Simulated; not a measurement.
Calculated ¹⁷O NMR of the central transition for Ti₄Pb₂O₉F₂

Cell: a Materials Project structure (computed, not necessarily an observed phase).

Space group C2/m (No. 12); a = 15.0237, b = 3.8435, c = 10.4960 Å, β = 133.53°.

| site | Wyckoff | site symmetry | x | y | z |
| --- | --- | --- | --- | --- | --- |
| Ti1 | 4i | m | 0.3420 | 0.0000 | 0.7732 |
| Ti3 | 4i | m | 0.3786 | 0.0000 | 0.4530 |
| Pb | 4i | m | 0.9153 | 0.0000 | 0.1637 |
| O7 | 4i | m | 0.8019 | 0.0000 | 0.7549 |
| O9 | 4i | m | 0.1483 | 0.0000 | 0.5680 |
| O11 | 2b | 2/m | 0.5000 | 0.0000 | 0.0000 |
| O12 | 4i | m | 0.5628 | 0.0000 | 0.6616 |
| O14 | 4i | m | 0.3845 | 0.0000 | 0.6521 |
| F | 4i | m | 0.2877 | 0.0000 | 0.9382 |

One atom of each set is listed; the run and its k-mesh use a cell of 17 atoms with edges of 7.75, 7.75, 10.50 Å.

Level of theory: DFT, r2SCAN, plane waves and PAW, scalar-relativistic, 500 eV cutoff, Γ-centred 6×6×3 k-points, Fermi–Dirac smearing 0.02 eV.

¹⁷O has I = 5/2 and Q = -25.58 mb (Pyykkö 2018); at 28.2 T its Larmor frequency is ν₀ = 162.8 MHz. Only the quadrupole interaction is simulated: positions count from each site's isotropic chemical shift, and J coupling is left out, as are shift anisotropy and dipolar coupling, which fast spinning averages.

**Question.** Give C_Q, η, the quadrupolar product P_Q = |C_Q|(1 + η²/3)^½, the second-order isotropic shift and the breadth of the pattern (fast magic-angle spinning) for each O site.

**Answer.** 

| site | first shell | C_Q (MHz) | η | P_Q (MHz) | δ_QIS (ppm) | breadth (kHz) |
| --- | --- | --- | --- | --- | --- | --- |
| O7 | 3 Ti at 1.98–1.99 Å | -1.49 | 0.98 | 1.71 | -0.665 | 0.238 |
| O9 | 3 Ti at 1.94–2.11 Å; also 1 Pb at 3.13 Å | 1.91 | 0.10 | 1.91 | -0.826 | 0.297 |
| O11 | 2 Ti at 1.88 Å, angle 180° | 1.63 | 0.24 | 1.65 | -0.616 | 0.228 |
| O12 | 2 Ti at 1.92–2.03 Å, angle 101°; also 2 Pb at 2.52 Å | 0.975 | 0.66 | 1.04 | -0.246 | 0.0924 |
| O14 | 2 Ti at 1.77–2.03 Å, angle 163°; also 2 Pb at 2.91 Å | -1.09 | 0.35 | 1.12 | -0.282 | 0.106 |

δ_QIS = −(ν_Q²/30ν₀²)[I(I+1) − 3/4](1 + η²/3) × 10⁶ ppm with ν_Q = 3|C_Q|/[2I(2I−1)]; it falls as 1/B₀² in ppm, and the breadth as 1/B₀ in kHz.

At O14 V_zz points along the line of its two bonds (within 1°).

At this cell the r2SCAN pressure is -5 GPa, so with r2SCAN the cell would shrink if it were relaxed. The entry's cell may itself be off.

The run took 81 s of wall time (81 s of CPU time) and 1.3 GiB at its peak, on 1 thread of Intel Xeon 6975P-C (Granite Rapids) (x86_64; 48 cores open to the job, memory cap 2.5 GiB, no GPU), a shared host with a load of 0.6 a core.
